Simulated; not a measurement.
Is this Mg2CdSe3 stable against decomposition?

All numbers below come from DFT PBE, scalar-relativistic, plane waves, PAW. Settings: cutoff 420 eV, Γ-centred meshes spaced at most about 0.3 Å⁻¹ (2π included), Gaussian smearing. No spin polarisation.

Energies over the elements count from the elements' standard structures at the same level, with no fitted energy shifts.

These are static total energies at zero pressure. The reference form of Se is held partly by dispersion forces, which this level lacks.

The competitors are the elements and 15 reference phases of this chemical system (from databases or known types, among them CdSe, CdSe2, Mg15Cd, Mg2Cd, Mg3Cd, Mg5Cd, Mg5Se, Mg7Cd), relaxed at the same level; other known phases may be missing.

The candidate was reached from: Mg and Cd ordered on rock salt sites.

Space group P-3m1 (No. 164). a = 3.954 Å, b = 3.954 Å, c = 9.686 Å, α = 90.00°, β = 90.00°, γ = 120.00°
| atom | site | symmetry | x | y | z |
| --- | --- | --- | --- | --- | --- |
| Mg | 2d | 3m. | 0.3333 | 0.6667 | 0.6628 |
| Cd | 1a | -3m. | 0.0000 | 0.0000 | 0.0000 |
| Se | 1b | -3m. | 0.0000 | 0.0000 | 0.5000 |
| Se | 2d | 3m. | 0.3333 | 0.6667 | 0.1758 |

Problem. Is it stable, and against what?

Solution. Not stable. Its formation energy is -0.976 eV/atom. The lowest competing mixture at this composition is this:

```csv
phase,space group,source,share of atoms,ΔE_f (eV/atom)
CdSe,F-43m (No. 216),Materials Project,0.3333,-0.633
MgSe,P6_3mc (No. 186),Materials Project,0.6667,-1.261
```

The mixture lies at -1.052 eV/atom, and the candidate lies 76 meV/atom above it (75 meV/atom from unrounded values). The candidate matches no cell in the subsets of the Crystallography Open Database and the Materials Project at hand. It is metastable at best. Checks: no imaginary mode on a 2×2×1 q mesh.
